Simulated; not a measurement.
Consider the following.

Te$_{2}$Mo:
```yaml
crystal:
  lattice:
    - [3.55660, 0.00000, 0.00000]
    - [-1.77830, 3.08010, 0.00000]
    - [0.00000, 0.00000, 15.33642]
  atoms:
    - { symbol: Te, position: [0.33333, 0.66667, 0.63210] }
    - { symbol: Te, position: [0.66667, 0.33333, 0.36790] }
    - { symbol: Te, position: [0.66667, 0.33333, 0.13210] }
    - { symbol: Te, position: [0.33333, 0.66667, 0.86790] }
    - { symbol: Mo, position: [0.33333, 0.66667, 0.25000] }
    - { symbol: Mo, position: [0.66667, 0.33333, 0.75000] }
```

This is the PBE-relaxed structure.

**Question.** All from DFT-PBE with PAW potentials, unless another level is named. Predict the formation energy from the elements (no fitted shifts).

**Answer.** -0.27 eV/atom.

**Question.** What about the band gap?

**Answer.** 0.97 eV (indirect).

**Question.** Next, the conduction-band minimum?

**Answer.** on the K–Γ line, 42 % of the way from K (6 equivalent valleys).

Space group P6_3/mmc. The PBE relaxation kept the symmetry of its start. The run is not spin-polarised. A crystal of weakly bound layers computed without a dispersion correction: the cell and the soft elastic constants depend strongly on that. The references are the lowest solids computed at this level, not always the standard phases. Scalar-relativistic: spin–orbit coupling is off unless named, which matters more the heavier the elements.

Potentials: the later of the program's two PAW sets.
